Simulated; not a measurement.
The relaxed structure here is a generated cell of Pd: the first start was made by placing the elements on the sites of a structure type, and the end was not matched to a known phase here, so it may be hypothetical. Known forms of Pd include space group No. 225.

A relaxed structure of Pd. Space group Im-3m (No. 229), bcc (W type). Level of theory: r2SCAN (plane waves to 500 eV, PAW, scalar-relativistic).

```cif
data_Pd2
_chemical_formula_sum 'Pd2'
_space_group_name_H-M_alt 'Im-3m'
_space_group_IT_number 229
_space_group_name_Hall '-I 4 2 3'
_cell_length_a 3.10973
_cell_length_b 3.10973
_cell_length_c 3.10973
_cell_angle_alpha 90.000
_cell_angle_beta 90.000
_cell_angle_gamma 90.000
loop_
_atom_site_label
_atom_site_type_symbol
_atom_site_symmetry_multiplicity
_atom_site_Wyckoff_symbol
_atom_site_fract_x
_atom_site_fract_y
_atom_site_fract_z
_atom_site_occupancy
Pd1 Pd 2 a 0.00000 0.00000 0.00000 1
```
(The calculation used a cell of 1 atom; values per cell refer to that cell.)

For Pd, the volume per atom is 15.04 Å³ and the density is 11.75 g/cm³. The band gap is zero (metallic) and the density of states at the Fermi level comes out as about 1.2 states/eV/atom (0.05 eV Fermi–Dirac broadening, 21×21×21 k-mesh). The shortest distances comes out as Pd–Pd 2.69 Å and the k-mesh comes out as 21×21×21.

The calculation was run without spin polarisation, so it does not test for a magnetic state.

The run could not lower the symmetry of its start; a shaken copy of this end point relaxes with r2SCAN to Fm-3m (No. 225), 0.04 eV/atom lower.
